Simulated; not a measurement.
Data:

Ge (space group P6_3/mmc)

```
CELL_PARAMETERS angstrom
      3.99838     0.00000     0.00000
     -1.99919     3.46270     0.00000
      0.00000     0.00000     6.59296
ATOMIC_POSITIONS crystal
  Ge 0.66667 0.33333 0.06285
  Ge 0.33333 0.66667 0.93715
  Ge 0.33333 0.66667 0.56285
  Ge 0.66667 0.33333 0.43715
```

E(V) scan at fixed shape, V₀ the volume above. The atoms relax within the cell's symmetry.

Level of theory: PBEsol (plane waves to 420 eV, PAW, scalar-relativistic). k mesh 10×10×5 (Γ-centred), Fermi-Dirac smearing 0.05 eV. Energies are smeared free energies. Compression counts positive. With the shape held, the modulus is that of even scaling; a crystal free to change shape is softer. Ge was relaxed with its symmetry unable to fall. This structure of Ge comes from the Materials Project and wasn't matched to a measured cell, so whether it has been observed is unchecked; the measured ambient cells at hand have space group No. 227. The zero of ΔE is the relaxed starting cell.

The scan covers V/V₀ from 0.840 to 1.160 in 9 points.

Question: What is ΔE at V/V₀ = 0.840?

Answer: 171 meV/atom.

Question: What is ΔE at V/V₀ = 1.160?

Answer: 93 meV/atom.

Question: What pressure does the cell carry at V/V₀ = 0.840?

Answer: 17.7 GPa.

(A scan under strain: stresses follow from slopes of the energy per volume, elastic moduli from its curvatures.)
